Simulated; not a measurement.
The relaxed structure here is a generated cell of Hg: the first start was made by placing the elements on the sites of a structure type, and the end was not matched to a known phase here, so it may be hypothetical.

One stationary structure of Hg. Calculation: r2SCAN (plane waves to 500 eV, PAW, scalar-relativistic).

```cif
data_Hg
_chemical_formula_sum 'Hg1'
_space_group_name_H-M_alt 'P 1'
_space_group_IT_number 1
_cell_length_a 3.01766
_cell_length_b 3.01766
_cell_length_c 3.01766
_cell_angle_alpha 90.000
_cell_angle_beta 90.000
_cell_angle_gamma 90.000
loop_
_space_group_symop_operation_xyz
  'x, y, z'
loop_
_atom_site_label
_atom_site_type_symbol
_atom_site_fract_x
_atom_site_fract_y
_atom_site_fract_z
_atom_site_occupancy
Hg1 Hg 0.50000 0.50000 0.50000 1
```

Q: Find the space group and the Wyckoff positions (tolerance 0.01 Å).

A: Space group Pm-3m (No. 221); a = b = c = 3.018 Å, α = β = γ = 90.00°

```csv
atom,site,symmetry,x,y,z
Hg,1b,m-3m,0.5000,0.5000,0.5000
```

This is the AFLOW prototype A_cP1_221_a (A_h).

Q: Give the shortest distances between elements (the closest pairs, up to four, under 3.6 Å).

A: Hg–Hg 3.02 Å.

* **Volume per atom**: 27.48 Å³
* **Density**: 12.12 g/cm³
* **Band gap**: no gap (metallic)
* **Density of states at the Fermi level**: about 0.38 states/eV/atom (0.05 eV Fermi–Dirac broadening, 15×15×15 k-mesh)

No spin polarisation in the result.

The run could not lose the symmetry of its start: the end is stationary, and may be a saddle point rather than a minimum.
